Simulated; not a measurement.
**Property card for Si$_{3}$P$_{2}$**

Computed with DFT PBE, scalar-relativistic, plane waves, PAW.

Plane waves to 420 eV, a k mesh through Γ of 6×6×16 on the computed 5-atom cell and Gaussian smearing (0.10 eV); no spin polarisation.

The structure is relaxed at this level of theory with its symmetry kept, and needn't be the ground state of this composition.

Space group P6/mmm (No. 191), hexagonal, a = 8.199 Å, c = 2.372 Å. Around Si lie 2 P at 2.37 Å and 2 Si at 2.37 Å; P is surrounded by 3 Si at 2.37 Å and 2 P at 2.37 Å.

| Item | Value |
| --- | --- |
| Volume per atom | 27.62 Å³ |
| Formation energy from the elements' standard states (uncorrected) | +0.470 eV/atom |
| Kohn–Sham band gap | none (metal) |
| Density of states at the Fermi level | 0.6 states/eV per cell |
| Orbital (Löwdin) character within 0.5 eV of the Fermi level | Si 3p 58 %, P 3p 30 %, unprojected 4 % |
| Bader charge by site (e) | Si (3 in the cell) 0.49, P (2 in the cell) -0.74 |

Another cell of Si3P2 relaxed alike, in P-4m2, lies 172 meV/atom lower, so this cell isn't the stable form at this level.

The cell was found from a structure generator's guess, not taken from experiment. Löwdin shares on free-atom orbitals overweight diffuse shells.

Wall-clock times with 5 atoms in the input, where recorded: PBE cell relaxation (2 runs), 16 to 34 s each; PBE single point, 45 s. They ran on one thread of AMD EPYC 9R45 (Zen 5). Each time covers all that its run computed. The hosts were shared, so the times are rough. The program was a development build.
